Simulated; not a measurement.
According to the unnamed program at the PBE level (PAW), SiC in the hexagonal phase (P6_3mc; Pearson symbol hP16) relaxes to a = 3.096 Å, c = 20.244 Å. Si on 2b has 4 nearest neighbours from 1.90 Å (tetrahedral); C on 2b has 4 nearest neighbours from 1.90 Å (tetrahedral); C on 2a has 4 nearest neighbours from 1.90 Å (tetrahedral); C on 2b has 4 nearest neighbours from 1.89 Å (tetrahedral). Its formation energy from the elements is -0.20 eV/atom, with no fitted shifts.

The Kohn–Sham gap is 1.78 eV (indirect). The valence maximum lies at Γ and the conduction minimum at M (3 equivalent valleys). HSE06 on the same cell gives 2.66 eV. Electrons at the band edge weigh 0.23, 0.52, 0.58 mₑ (principal values).

The bulk modulus is 213 GPa. The relaxed-ion elastic constants in GPa are C11 = 482, C12 = 106, C13 = 52.2, C33 = 532, C44 = 161. The elastic constants imply a Debye temperature near 1140 K. Perturbation theory gives ε∞ = 7.03 (xx = yy), 7.23 (zz). Letting the ions move raises it to ε0 = 10.4 (xx = yy), 10.8 (zz). Born charges are Si +2.64 to +2.74, C -2.73 to -2.69 e. The phonon dispersion is stable (no imaginary branch). Without the LO–TO term the highest mode at Γ lies at 930 cm^-1. Bader charges are Si +2.75 to +2.76, C -2.76 to -2.75 e.

The workflow started from an entry of the Crystallography Open Database (COD). Its sites differ from those of the usual phase in this space group: another stacking or structure type. Symmetry was held in the PBE relaxation. The references are the lowest solids computed at this level, not always the standard phases.

Potentials: the later of the program's two PAW sets.
